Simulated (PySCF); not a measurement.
A molecule has these computed properties:

```
Property                                                                                            Value
---------------------------------------------------------------------------------------------  ----------
highest occupied level (PBE/def2-TZVP, PySCF; gas phase, geometry B3LYP-D3(BJ)/def2-SVP)         -5.70 eV
highest occupied level (PBE0/def2-TZVP, PySCF; gas phase, geometry B3LYP-D3(BJ)/def2-SVP)        -7.01 eV
orbital gap (PBE0/def2-TZVP, PySCF; gas phase, geometry B3LYP-D3(BJ)/def2-SVP)                    5.12 eV
mean static polarisability (PBE0/def2-TZVP, PySCF; gas phase, geometry B3LYP-D3(BJ)/def2-SVP)  78.0 bohr³
dipole moment (PBE0/def2-TZVP, PySCF; gas phase, geometry B3LYP-D3(BJ)/def2-SVP)                   1.89 D
orbital gap (PBE/def2-TZVP, PySCF; gas phase, geometry B3LYP-D3(BJ)/def2-SVP)                     2.87 eV
dipole moment (PBE/def2-TZVP, PySCF; gas phase, geometry B3LYP-D3(BJ)/def2-SVP)                    1.84 D
mean static polarisability (PBE/def2-TZVP, PySCF; gas phase, geometry B3LYP-D3(BJ)/def2-SVP)   81.1 bohr³
```

To which candidate do these values belong?
A. C3H8Si2 (SMILES C=C1C[SiH2][SiH2]1)
B. C4H7NSi (SMILES CC1=CN=C[SiH2]1)
C. C2H9ClOSi2 (SMILES CCO[SiH2][SiH2]Cl)
D. C4H6Si (SMILES C#C[SiH2]C=C)

B, C4H7NSi (SMILES CC1=CN=C[SiH2]1). The others differ: C3H8Si2 (SMILES C=C1C[SiH2][SiH2]1) has dipole moment 0.45 D (PBE/def2-TZVP, PySCF; gas phase, geometry TPSSh-D3(BJ)/def2-SVP) and orbital gap 4.57 eV (PBE/def2-TZVP, PySCF; gas phase, geometry TPSSh-D3(BJ)/def2-SVP); C2H9ClOSi2 (SMILES CCO[SiH2][SiH2]Cl) has orbital gap 5.03 eV (PBE/def2-TZVP, PySCF) and highest occupied level -6.71 eV (PBE/def2-TZVP, PySCF); C4H6Si (SMILES C#C[SiH2]C=C) has orbital gap 5.16 eV (PBE/def2-TZVP, PySCF; gas phase, geometry r2SCAN-D4/def2-SVP) and highest occupied level -6.87 eV (PBE/def2-TZVP, PySCF; gas phase, geometry r2SCAN-D4/def2-SVP).
